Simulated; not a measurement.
AlBN$_{2}$ (chalcopyrite, I-42d) at seven volumes, DFT-PBEsol with PAW potentials, shape and atoms relaxed at each. One row is withheld.

| V (Å³/atom) | P (GPa) | gap on the k-mesh (eV) |
|---|---|---|
| 7.238 | 29.84 | 2.38 |
| 7.477 | ? | ? |
| 7.715 | 8.65 | 2.62 |
| 7.954 | 0.01 | 2.69 |
| 8.193 | -7.52 | 2.75 |
| 8.431 | -14.07 | 2.79 |
| 8.670 | -19.75 | 2.83 |

Problem. Fit the shown pressures and predict the withheld one.

Solution. Third-order Birch–Murnaghan: P = (3/2)B₀(x^(7/2) − x^(5/2))[1 + (3/4)(B′ − 4)(x − 1)] with x = (V₀/V)^(2/3). Least squares on the six rows gives V₀ = 7.954 Å³/atom, B₀ = 267.6 GPa, B′ = 3.56. At V = 7.477, x = 1.0421 and P = 18.47 GPa. The run itself gave 18.56 GPa.

Problem. Do the same for the gap.

Solution. A parabola in y = ln(V/V₀) gives E_g = 2.69 + (2.4)y + (-10)y² eV; at y = -0.0618 that is 2.51 eV. The run gave 2.52 eV.

The start of the workflow was typed in or built on a structure type; neither database checked (COD, Materials Project) lists it. Whether it is the stable phase at ambient conditions was not checked. The PBEsol relaxation kept the symmetry of its start; whether a distortion lowers the energy is not shown.

Potentials: the earlier of the program's two PAW sets. The files were generated under PBE; for other functionals the program regenerates the frozen cores, and for LDA and PBEsol the local potential too.
